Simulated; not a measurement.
Input:

Input:
```yaml
crystal:
  lattice:
    - [1.7672098901, 1.0202991058, 9.618667]
    - [-1.7672098901, 1.0202991058, 9.618667]
    - [0.0, -2.0405982115, 9.618667]
  atoms:
    - { symbol: Zr, position: [0.20711, 0.20711, 0.20711] }
    - { symbol: Zr, position: [0.79289, 0.79289, 0.79289] }
    - { symbol: Br, position: [0.394233, 0.394233, 0.394233] }
    - { symbol: Br, position: [0.605767, 0.605767, 0.605767] }
kpoints:
  mp_grid: { grid: [13, 13, 13] }
hamiltonian:
  xc: r2scan
  pseudopotentials: { kind: paw }
scf:
  occupations: { method: gaussian, width: 0.05 }
relax:
  f_tol: 0.01
  max_steps: 60
  cell: { stress_tol: 0.008 }
output: { eigenvalues: true }
```

Output (shortened):

```
basis.fft_grid_basis auto: the FFT boxes are laid along the combinations [[1, 0, -1], [0, 1, -1], [0, 0, 1]] of the cell's own vectors, 3.534, 3.534 and 9.833 …
Pseudopotential: Zr, paw, valence charge 12
Pseudopotential: Br, paw, valence charge 7
Functional definition: r2SCAN
Crystal: 4 atoms, lattice volume = 104.060 Å³
Basis set: ecut = 500 eV, 2657 PW (Γ), FFT grids on a1−a3, a2−a3, a3, exchange–correlation on 108×108×288 points (64 copies of the dense FFT grid, shifted against one another)
Bands: 23, of which v1, the nominal top of the filled ones, is band 19 counted from 1 (18 counted from 0)
Symmetry: 12 space group operations
Space group: R-3m (ITA 166), of the structure as read, at distance tolerance 4.7e-5 Å
k-points: 231 of 2197
SCF 1 converged in 8 iterations: F = -13980.497012 eV  dr2 = 1.36e-9
relax step   1: F+E_penalty+E_count = -13980.49701239 eV  Δ(F+E_penalty+E_count) = +0.000e0 eV  max|allowed force component| = 1.319e-2 eV/Å  Δτ_max = 0.0000 Å  P = +0.014 GPa  Ω = 104.060 Å³  (8 SCF iters, dr2 threshold 1.00e-7 eV, accepted)
Crystal: 4 atoms, lattice volume = 104.520 Å³
Basis set: ecut = 500 eV, 2669 PW (Γ), FFT grids on a1−a3, a2−a3, a3, exchange–correlation on 108×108×288 points (64 copies of the dense FFT grid, shifted against one another)
SCF 2 converged in 6 iterations: F = -13980.496874 eV  dr2 = 9.79e-9
relax step   2: F+E_penalty+E_count = -13980.49687404 eV  Δ(F+E_penalty+E_count) = +1.384e-4 eV  max|allowed force component| = 2.066e-2 eV/Å  Δτ_max = 0.0141 Å  P = +0.031 GPa  Ω = 104.520 Å³  energy of the carried Pulay correction = -1.450e-4 eV  (6 SCF …
Crystal: 4 atoms, lattice volume = 104.393 Å³
SCF 3 converged in 5 iterations: F = -13980.497022 eV  dr2 = 2.82e-8
relax step   3: F+E_penalty+E_count = -13980.49702241 eV  Δ(F+E_penalty+E_count) = -1.484e-4 eV  max|allowed force component| = 1.862e-2 eV/Å  Δτ_max = 0.0045 Å  P = +0.001 GPa  Ω = 104.393 Å³  energy of the carried Pulay correction = -1.049e-4 eV  (5 SCF …
Crystal: 4 atoms, lattice volume = 104.437 Å³
SCF 4 converged in 5 iterations: F = -13980.497032 eV  dr2 = 8.70e-9
relax step   4: F+E_penalty+E_count = -13980.49703247 eV  Δ(F+E_penalty+E_count) = -1.005e-5 eV  max|allowed force component| = 5.189e-3 eV/Å  Δτ_max = 0.0012 Å  P = -0.002 GPa  Ω = 104.437 Å³  energy of the carried Pulay correction = -1.187e-4 eV  (5 SCF …
Crystal: 4 atoms, lattice volume = 104.478 Å³
SCF 5 converged in 6 iterations: F = -13980.497025 eV  dr2 = 8.12e-11
relax step   5: F+E_penalty+E_count = -13980.49702546 eV  Δ(F+E_penalty+E_count) = +7.004e-6 eV  max|allowed force component| = 4.203e-4 eV/Å  Δτ_max = 0.0014 Å  P = -0.001 GPa  Ω = 104.478 Å³  energy of the carried Pulay correction = -1.318e-4 eV  (6 SCF …
Crystal: 4 atoms, lattice volume = 104.478 Å³
SCF 6 converged in 6 iterations: F = -13980.497162 eV  dr2 = 4.80e-13
relax step   6: F+E_penalty+E_count = -13980.49716216 eV  Δ(F+E_penalty+E_count) = -1.367e-4 eV  max|allowed force component| = 3.953e-4 eV/Å  Δτ_max = 0.0000 Å  P =  0.000 GPa  Ω = 104.478 Å³  stress off target by 4.12e-3 GPa  SCF on the basis re-selected at …
SCF converged after 6 iterations
Free energy (F): -13980.497162 eV
Harris-Foulkes:  -13980.497162 eV  (|F-HF|=0.00e0)
Internal energy: -13980.496434 eV  (E = F + TS)
E sigma→0 (E₀):  -13980.496798 eV
Entropy (-TS):   -0.000728 eV (-0.182 meV/atom)
Fermi energy:    9.886683 eV
--- Per-component energies (eV) ---
  E_band       = -327.779542
  E_kinetic    = 930.830189
  E_local      = -2725.260459  (includes V_loc(G=0)·N_el)
  E_nonlocal   = 298.707349
  E_hartree    = 982.432675
  E_xc         = -812.799065
  E_vxc        = -649.806028  (∫ρ·V_xc dr)
  E_paw        = -10482.070596  (= ΣΔE_a)
  E_vpaw       = -182.731622  (= ΣTr[D̂ρ^β])
  E_aug_tail   = 0.000019  (compensation charges beyond the density's cutoff)
  E_vtau       = 35.615658  (kinetic-family band-sum trace: ∫τ·v_τ [+ j·A + Jᵃ·Aᵃ] dr)
  E_ewald      = -2171.690675
  E_core_change = -0.645871  (= ΣΔE_core)
  E_smearing   = -0.000728  (= −TS)
  E_closure    = 0.000000  (closes the sum)
  Σ components = -13980.497162   (vs F -13980.497162, Δ=0.00e0)
--- Forces (eV/Å), atoms counted from 1 ---
  atom   1  Zr     0.00000000     0.00000000    -0.00039534
  atom   2  Zr     0.00000000     0.00000000     0.00039534
  atom   3  Br     0.00000000     0.00000000     0.00033051
  atom   4  Br     0.00000000     0.00000000    -0.00033051
  max |Σ_I F_I| component: 2.31e-18 eV/Å
--- Stress (GPa, compression-positive) ---
       -0.002766       0.000000       0.000000
        0.000000      -0.002766       0.000000
        0.000000       0.000000       0.004121
  P = ⅓ Tr σ = -0.0005 GPa (-0.005 kbar)
--- Band table (eV; the first three rows and the last of 231) ---
  k-point 0: bands = ["-41.7214", "-41.6181", "-19.3530", "-18.8709", "-18.8709", "-18.8434", "-18.7438", "-18.7438", "-8.3719", "-8.2382", "2.6592", "3.7368", "5.7416", "5.7416", "5.8787", "5.8787", "6.8467", "8.0006", "9.9240", "9.9240", "10.4845", "10.4845", "10.5691"]
  k-point 1: bands = ["-41.7184", "-41.6177", "-19.3453", "-18.9233", "-18.8776", "-18.8118", "-18.7608", "-18.7455", "-8.3364", "-8.2084", "2.7404", "3.7806", "5.5003", "5.5448", "5.6955", "5.8392", "6.9880", "7.9878", "9.7330", "9.9378", "10.5441", "10.5718", "10.6334"]
  k-point 2: bands = ["-41.7098", "-41.6169", "-19.3248", "-19.0027", "-18.8959", "-18.8146", "-18.7819", "-18.7509", "-8.2365", "-8.1245", "2.9647", "3.8917", "4.8175", "4.9413", "5.5745", "5.7219", "7.1907", "7.9580", "9.3371", "10.0253", "10.5608", "10.8100", "10.8177"]
  k-point 230: bands = ["-41.7184", "-41.6178", "-19.3453", "-18.9234", "-18.8776", "-18.8119", "-18.7608", "-18.7455", "-8.3129", "-8.2329", "3.0646", "3.3167", "5.5339", "5.5563", "5.7383", "5.7935", "7.3948", "7.7262", "9.7189", "9.9300", "10.4650", "10.5961", "10.6736"]
--- Relaxed structure (5 steps of the walk, 5 accepted, 1 SCFs on fresh bases) ---
  F+E_penalty+E_count = -13980.49716216 eV   max|allowed force component| = 3.953e-4 eV/Å   (the final SCF, on the basis selected at the relaxed cell)
  cell:  # Å, volume = 104.4783 Å³
    - [1.7674902379140747, 1.020460964666455, 9.654315363575215]
    - [-1.7674902379140747, 1.020460964666455, 9.654315363575215]
    - [0.0, -2.0409219292827245, 9.654315363580517]
  atoms:
    - { symbol: Zr, position: [0.2069690815929334, 0.2069690815929334, 0.2069690815929334] }
    - { symbol: Zr, position: [0.7930309184070665, 0.7930309184070665, 0.7930309184070666] }
    - { symbol: Br, position: [0.3946566780251736, 0.3946566780251736, 0.3946566780251737] }
    - { symbol: Br, position: [0.6053433219748263, 0.6053433219748263, 0.6053433219748263] }
```

Cost: very roughly 9 core-minutes on shared cores.

The first step of the workflow began from a Materials Project structure, measured or hypothetical; the Crystallography Open Database files this formula in space group No. 166, but the cells were not matched. Its standing as an ambient phase is unchecked. The r²SCAN relaxation kept the symmetry of its start; its stability against distortions is not shown here. The run is not spin-polarised. A crystal of weakly bound layers computed without a dispersion correction: the cell and the soft elastic constants depend strongly on that. Spin–orbit coupling is left out wherever it is not named.

Potentials: the later of the program's two PAW sets.

The program is a plane-wave DFT code.
